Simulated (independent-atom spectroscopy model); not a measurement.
# X-ray reflectivity of MgO / MoS₂ / Fe / GaN

Model calculation of the specular X-ray reflectivity by Parratt recursion with Névot-Croce roughness and Henke factors; no beam divergence or background; θ is the grazing angle of incidence, not 2θ. Photon energy 17479.3 eV; layers from the top.

| layer | density (g/cm³) | thickness (nm) | roughness of its top (nm) |
| --- | --- | --- | --- |
| MgO | 3.13 | 11.7 | 0.38 |
| MoS₂ | 4.34 | 3.6 | 0.96 |
| Fe | 7.21 | 16.8 | 0.18 |
| GaN | 6.15 | substrate | 0.29 |

| θ (°) | log₁₀ R |
| --- | --- |
| 0.06 | 0.00 |
| 0.07 | 0.00 |
| 0.08 | 0.00 |
| 0.09 | 0.00 |
| 0.1 | 0.00 |
| 0.11 | -0.01 |
| 0.12 | -0.01 |
| 0.13 | -0.02 |
| 0.14 | -0.04 |
| 0.15 | -0.10 |
| 0.16 | -0.16 |
| 0.17 | -0.22 |
| 0.18 | -0.37 |
| 0.19 | -0.71 |
| 0.2 | -1.31 |
| 0.21 | -1.74 |
| 0.22 | -1.82 |
| 0.23 | -2.12 |
| 0.24 | -2.57 |
| 0.25 | -2.30 |
| 0.26 | -2.03 |
| 0.27 | -1.99 |
| 0.28 | -2.13 |
| 0.29 | -2.33 |
| 0.3 | -2.43 |
| 0.31 | -2.40 |
| 0.32 | -2.43 |
| 0.33 | -2.60 |
| 0.34 | -3.03 |
| 0.35 | -3.80 |
| 0.36 | -3.43 |
| 0.37 | -3.00 |
| 0.38 | -2.87 |
| 0.39 | -2.90 |
| 0.4 | -2.99 |
| 0.41 | -3.00 |
| 0.42 | -2.92 |
| 0.43 | -2.87 |
| 0.44 | -2.92 |
| 0.45 | -3.10 |
| 0.46 | -3.46 |
| 0.47 | -4.09 |
| 0.48 | -4.31 |
| 0.49 | -3.87 |
| 0.5 | -3.69 |
| 0.51 | -3.66 |
| 0.52 | -3.62 |
| 0.53 | -3.48 |
| 0.54 | -3.33 |
| 0.55 | -3.25 |

The reflectivity stays below one half from 0.18° on. Away from its ends the grid shows 5 minima deeper than 0.02 in log₁₀ R, and log₁₀ R is -3.3 at 0.55°.
